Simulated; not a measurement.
LaSb (rock salt, Fm-3m) at seven volumes, PBE in a plane-wave PAW code, scaled uniformly. One row is withheld.

| V (Å³/atom) | P (GPa) |
|---|---|
| 31.952 | ? |
| 33.005 | 3.65 |
| 34.059 | 1.68 |
| 35.112 | 0.00 |
| 36.165 | -1.44 |
| 37.219 | -2.67 |
| 38.272 | -3.74 |

Fit the shown pressures and predict the withheld one.

P = (3/2)B₀(x^(7/2) − x^(5/2))[1 + (3/4)(B′ − 4)(x − 1)] with x = (V₀/V)^(2/3). Least squares on the six rows gives V₀ = 35.113 Å³/atom, B₀ = 51.8 GPa, B′ = 4.14. At V = 31.952, x = 1.0649 and P = 5.94 GPa. The run itself gave 5.95 GPa.

The workflow started from an entry of the Crystallography Open Database (COD). Its standing as an ambient phase is unchecked. The PBE relaxation kept the symmetry of its start; whether a distortion lowers the energy is not shown. Spin–orbit coupling is left out wherever it is not named.

Potentials: the later of the program's two PAW sets.
